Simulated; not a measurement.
What DFT gives for AlCo

```xyz
2
Lattice="2.9096 0.0000 0.0000 0.0000 2.9096 0.0000 0.0000 0.0000 2.9096" Properties=species:S:1:pos:R:3 pbc="T T T"
Co    1.4548    1.4548    1.4548
Al    0.0000    0.0000    0.0000
```

Method: r2SCAN, no spin polarisation; PAW, plane waves to 500 eV, 11×11×11 Γ-centred mesh, fermi-dirac occupations (width 0.1 eV), atoms fixed.

**Question.** What is the formation energy?

**Answer.** -0.49 eV an atom against the elements' usual phases (free molecules for gases, crystals otherwise, with no correction for O₂ or N₂), so it is bound against them; other compounds may still compete. Relaxing would lower it.

**Question.** What happens at the Fermi level?

**Answer.** It is a metal, with about 0.51 states/eV a cell as the mean within 0.25 eV of the Fermi level, mostly Co d (80 %) and Al p (13 %).

**Question.** How is the charge shared?

**Answer.** Bader charges in e: Al +1.81, Co -1.81. In the mean Al gives up most and Co takes most.

**Question.** Are the atoms at rest?

**Answer.** The forces vanish by the symmetry of the sites.

**Question.** What does the stress say?

**Answer.** The pressure is -14.7 GPa (compression positive), so with the atoms held at these fractions the cell would first shrink.

Origin: a known structure type with other elements, at an estimated volume, so it need not be a known compound. Caveats: no spin polarisation, so a magnetic state may lie lower.

Run time: the run behind this (2 atoms in its input) took 12 s of wall time on one thread (processor not recorded). The program was a development build.
